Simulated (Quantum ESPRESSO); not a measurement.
```
CELL_PARAMETERS angstrom
      4.20115     0.00000     0.00000
      0.00000     4.20115     0.00000
      0.00000     0.00000     4.20115
ATOMIC_POSITIONS crystal
  Mg 0.50000 0.00000 0.50000
  Mg 0.00000 0.50000 0.50000
  Mg 0.50000 0.50000 0.00000
  N  0.50000 0.50000 0.50000
  F  0.00000 0.50000 0.00000
  F  0.50000 0.00000 0.00000
  F  0.00000 0.00000 0.50000
```
The cell comes from the Materials Project (a computed structure). It is Mg3NF3 in Pm-3m; whether this form has been observed was not checked. Stability against distortions was not tested.

A lattice sum over point charges, one formal value an element (Mg +2, N -3, F -1), with no Sternheimer factor, costs far less than a self-consistent run. Taken along the main axis of each site's self-consistent tensor, it gives:

```csv
site,"V along that axis, point charges (a.u.)"
"Mg (atoms 1, 2, 3)",-0.086
"F (atoms 5, 6, 7)",-0.086
```

Task: How do the values of PBE PAW (JTH datasets; density from pw.x of a modified build of Quantum ESPRESSO, gradients reconstructed from it by a script) compare?

Result: 
```tsv
site	Vzz, PAW (a.u.)	PAW over point charges
Mg	-0.460	5.4
F	-0.509	5.9
```
  Cores are frozen. Against all-electron runs on small test molecules, this scheme's |Vzz| missed by −6 to +4 % (−29 % in KF) on F. Mg had no test against all-electron runs.
